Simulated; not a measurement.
## PaAs2: relaxation

The command:

```bash
dft run input.yaml --threads 2 --pin off --max-ram 2560MiB --backend cpu --events-out ev --progress --plain --runs-dir out
```

input.yaml:

```yaml
crystal:
  lattice:
    - [3.963724, 0.0, 0.0]
    - [0.0, 3.963724, 0.0]
    - [0.0, 0.0, 8.118243]
  atoms:
    - { symbol: As, position: [0.0, 0.5, 0.33] }
    - { symbol: As, position: [0.5, 0.0, 0.67] }
    - { symbol: As, position: [0.0, 0.0, 0.0] }
    - { symbol: As, position: [0.5, 0.5, 0.0] }
    - { symbol: Pa, position: [0.0, 0.5, 0.735] }
    - { symbol: Pa, position: [0.5, 0.0, 0.265] }
  symmetry: { tolerance: 0.0003 }
kpoints:
  mp_grid: { grid: [5, 5, 3], shift: [0, 0, 0] }
magnetization:
  noncollinear: true
  spin_orbit: true
scf:
  occupations: { method: fermi_dirac }
  lower_state_search: "off"
hamiltonian:
  pseudopotentials: { kind: paw_fr }
  xc: r2scan
basis:
  ecutwfc: 500
  fft_grid_basis: typed
relax:
  max_steps: 40
  cell: { p_target: 0.0 }
output:
  forces: true
  stress: true
  eigenvalues: true
  bader: true
  populations: true
  elf: true
  write_potential: true
  volumetric_format: npy
  dos:
    e_range: [-12, 8]
    de: 0.05
    projected: { site_lists: { As: [As], Pa: [Pa] } }
    method: { smearing: { sigma: 0.1, scheme: gaussian } }
checkpoint:
  read: saved_state
```

Origin of the cell: a database entry, scaled a little.

The smearing width isn't typed, so it takes its default of 0.1 eV.

The saved state is a converged single point of the same cell.

Excerpt of the output:

```
SCF iter   1: F=-46706.569826 eV  HF=-46706.572918 eV  Δρ=2.23e-3  dr2=6.35e-3  dr2_τ=8.73e-4  dr2_m=0.00e0 (ungated)  |M|=0.00e0 ∫|m|=0.00e0 μB
SCF iter   2: F=-46706.575423 eV  HF=-46706.574719 eV  Δρ=1.22e-3  dr2=6.76e-4  dr2_τ=2.98e-5  dr2_m=0.00e0 (ungated)  |M|=0.00e0 ∫|m|=0.00e0 μB
SCF iter   3: F=-46706.575996 eV  HF=-46706.575527 eV  Δρ=6.31e-4  dr2=1.04e-4  dr2_τ=4.57e-6  dr2_m=0.00e0 (ungated)  |M|=0.00e0 ∫|m|=0.00e0 μB
SCF iter   4: F=-46706.576033 eV  HF=-46706.576026 eV  Δρ=9.34e-5  dr2=1.26e-5  dr2_τ=1.25e-7  dr2_m=0.00e0 (ungated)  |M|=0.00e0 ∫|m|=0.00e0 μB
SCF iter   5: F=-46706.576015 eV  HF=-46706.576013 eV  Δρ=4.64e-5  dr2=2.39e-6  dr2_τ=2.40e-8  dr2_m=0.00e0 (ungated)  |M|=0.00e0 ∫|m|=0.00e0 μB
SCF iter   6: F=-46706.576015 eV  HF=-46706.576015 eV  Δρ=1.85e-5  dr2=7.30e-7  dr2_τ=3.50e-9  dr2_m=0.00e0 (ungated)  |M|=0.00e0 ∫|m|=0.00e0 μB
SCF iter   7: F=-46706.576016 eV  HF=-46706.576016 eV  Δρ=5.53e-6  dr2=6.41e-8  dr2_τ=3.40e-10  dr2_m=0.00e0 (ungated)  |M|=0.00e0 ∫|m|=0.00e0 μB
SCF iter   1: F=-46706.576016 eV  HF=-46706.576016 eV  Δρ=5.45e-6  dr2=6.15e-8  dr2_τ=3.38e-10  dr2_m=0.00e0 (ungated)  |M|=0.00e0 ∫|m|=0.00e0 μB
SCF iter   2: F=-46706.576016 eV  HF=-46706.576016 eV  Δρ=3.96e-6  dr2=3.54e-8  dr2_τ=2.27e-10  dr2_m=0.00e0 (ungated)  |M|=0.00e0 ∫|m|=0.00e0 μB
relax step   1: F+E_penalty+E_count = -46706.576016 eV  Δ(F+E_penalty+E_count) = +0.000e0 eV  max|allowed force component| = 1.474e0 eV/Å  Δτ_max = 0.0000 Å  P = +6.042 GPa  Ω = 127.547 Å³  ( […]
relax step   2: F+E_penalty+E_count = -46707.118225 eV  Δ(F+E_penalty+E_count) = -5.422e-1 eV  max|allowed force component| = 4.243e-1 eV/Å  Δτ_max = 0.1949 Å  P = -2.256 GPa  Ω = 133.977 Å³ […]
relax step   3: F+E_penalty+E_count = -46707.151244 eV  Δ(F+E_penalty+E_count) = -3.302e-2 eV  max|allowed force component| = 3.942e-1 eV/Å  Δτ_max = 0.1170 Å  P = +0.266 GPa  Ω = 131.218 Å³ […]
relax step   4: F+E_penalty+E_count = -46707.171590 eV  Δ(F+E_penalty+E_count) = -2.035e-2 eV  max|allowed force component| = 3.781e-2 eV/Å  Δτ_max = 0.0543 Å  P = -0.143 GPa  Ω = 131.575 Å³ […]
relax step   5: F+E_penalty+E_count = -46707.171965 eV  Δ(F+E_penalty+E_count) = -3.743e-4 eV  max|allowed force component| = 1.025e-2 eV/Å  Δτ_max = 0.0047 Å  P = -0.053 GPa  Ω = 131.438 Å³ […]
relax step   6: F+E_penalty+E_count = -46707.171994 eV  Δ(F+E_penalty+E_count) = -2.928e-5 eV  max|allowed force component| = 1.250e-3 eV/Å  Δτ_max = 0.0008 Å  P = -0.002 GPa  Ω = 131.380 Å³ […]
relax step   7: F+E_penalty+E_count = -46707.172422 eV  Δ(F+E_penalty+E_count) = -4.279e-4 eV  max|allowed force component| = 1.114e-3 eV/Å  Δτ_max = 0.0000 Å  P = -0.001 GPa  Ω = 131.380 Å³  stress off target by 1.00e-2 GPa […]
SCF 8 converged in 7 iterations: F = -46707.172422 eV  dr2 = 1.20e-11
basis re-selected at this cell: Δ(F+E_penalty+E_count) = -4.279e-4 eV, ΔP = +0.001 GPa vs the last step (what re-selecting the basis moved, of the pressure what is left beyond the Pulay corre […]
SCF converged after 7 iterations
Magnetization: |M| = 0.0000 μB,  M = (+0.0000, +0.0000, +0.0000) μB
Absolute magnetization: 0.0000 μB (∫|m|)
  site 0: m = (+0.0000, +0.0000, +0.0000) μB, |m| = 0.0000 μB  (R = 1.20 Å)
  site 1: m = (+0.0000, +0.0000, +0.0000) μB, |m| = 0.0000 μB  (R = 1.20 Å)
  site 2: m = (+0.0000, +0.0000, +0.0000) μB, |m| = 0.0000 μB  (R = 1.17 Å)
  site 3: m = (+0.0000, +0.0000, +0.0000) μB, |m| = 0.0000 μB  (R = 1.17 Å)
  site 4: m = (+0.0000, +0.0000, +0.0000) μB, |m| = 0.0000 μB  (R = 1.20 Å)
  site 5: m = (+0.0000, +0.0000, +0.0000) μB, |m| = 0.0000 μB  (R = 1.20 Å)
Free energy (F): -46707.172422 eV
Harris-Foulkes:  -46707.172422 eV  (|F-HF|=7.28e-12)
Internal energy: -46707.030737 eV  (E = F + TS)
E sigma→0 (E₀):  -46707.101579 eV
Entropy (-TS):   -0.141685 eV (-23.614 meV/atom)
Fermi energy:    14.746854 eV
--- Per-component energies (eV) ---
  E_band       = -742.092906
  E_kinetic    = 911.393310
  E_local      = -7120.503419  (includes V_loc(G=0)·N_el)
  E_nonlocal   = -2308.927576
  E_hartree    = 3894.400811
  E_xc         = -739.712229
  E_vxc        = -728.869714  (∫ρ·V_xc dr)
  E_paw        = -32281.018957  (= ΣΔE_a)
  E_vpaw       = 678.811365  (= ΣTr[D̂ρ^β])
  E_aug_tail   = -0.000021  (compensation charges beyond the density's cutoff)
  E_vtau       = 37.201523  (kinetic-family band-sum trace: ∫τ·v_τ [+ j·A + Jᵃ·Aᵃ] dr)
  E_ewald      = -9057.329484
  E_core_change = -5.333172  (= ΣΔE_core)
  E_smearing   = -0.141685  (= −TS)
  Σ components = -46707.172422   (vs F -46707.172422, Δ=0.00e0)
--- Forces (eV/Å), atoms counted from 1 ---
  atom   1  As     0.000000     0.000000    -0.000237
  atom   2  As     0.000000     0.000000     0.000237
  atom   3  As     0.000000     0.000000     0.000000
  atom   4  As     0.000000     0.000000     0.000000
  atom   5  Pa     0.000000     0.000000     0.001114
  atom   6  Pa     0.000000     0.000000    -0.001114
  max |Σ_I F_I| component: 1.08e-18 eV/Å
--- Stress (GPa, compression-positive) ---
        0.004117       0.000000       0.000000
        0.000000       0.004117       0.000000
        0.000000       0.000000      -0.010007
  P = ⅓ Tr σ = -0.0006 GPa (-0.006 kbar)
--- Relaxed structure (6 steps of the walk, 6 accepted, 1 SCFs on fresh bases) ---
  F+E_penalty+E_count = -46707.172422 eV   max|allowed force component| = 1.114e-3 eV/Å   (the final SCF, on the basis selected at the relaxed cell)
  cell:  # Å, volume = 131.3800 Å³
    - [4.007956, 0.0, 0.0]
    - [0.0, 4.007956, 0.0]
    - [0.0, 0.0, 8.178685]
  atoms:
    - { symbol: As, position: [0.0, 0.5, 0.361947] }
    - { symbol: As, position: [0.5, 0.0, 0.638053] }
    - { symbol: As, position: [0.0, 0.0, -5.698e-19] }
    - { symbol: As, position: [0.5, 0.5, -5.698e-19] }
    - { symbol: Pa, position: [0.0, 0.5, 0.722202] }
    - { symbol: Pa, position: [0.5, 0.0, 0.277798] }
--- Löwdin populations: 6 sites ---
  site symbol       q [e]
     0     As     14.9909
     1     As     14.9909
     2     As     14.8682
     3     As     14.8682
     4     Pa     13.0619
     5     Pa     13.0619
  spilling = 0.001836 (of n_electrons = 86.000000)
--- Bader charges: 6 sites ---
  site symbol  charge [e]  shift [e]  m_x [muB]  m_y [muB]  m_z [muB]
     0     As     -1.2319     0.0000     0.0000     0.0000     0.0000
     1     As     -1.2319     0.0000     0.0000     0.0000     0.0000
     2     As     -0.6236     0.0000     0.0000     0.0000     0.0000
     3     As     -0.6236     0.0000     0.0000     0.0000     0.0000
     4     Pa      1.8555     0.0000     0.0000     0.0000     0.0000
     5     Pa      1.8555     0.0000     0.0000     0.0000     0.0000
  estimated error of the sums over rays = 6.8e-4 e
```

The starting structure.

Space group P4/nmm (No. 129); the run's cell has a = 3.964 Å, b = 3.964 Å, c = 8.118 Å, α = 90.00°, β = 90.00°, γ = 90.00°. Shortest distances: As–As 2.80 Å, As–Pa 2.85 Å.

After:

Space group P4/nmm (No. 129); the run's cell has a = 4.008 Å, b = 4.008 Å, c = 8.179 Å, α = 90.00°, β = 90.00°, γ = 90.00°. Shortest distances: As–As 2.83 Å, As–Pa 2.92 Å.

- Free energy lowered by: 99.4 meV/atom
- Volume change: 3.01 %
- Final pressure: 0.00 GPa
- Relaxation steps listed: 7

Caveats: the k mesh is coarse if the cell is a metal; the relaxation held the start's symmetry, so the end may be a saddle point.

The run took 5.8 min on 2 threads of Arm Neoverse V2, with other jobs on the host, peak memory 1.4 GiB, from a saved density.
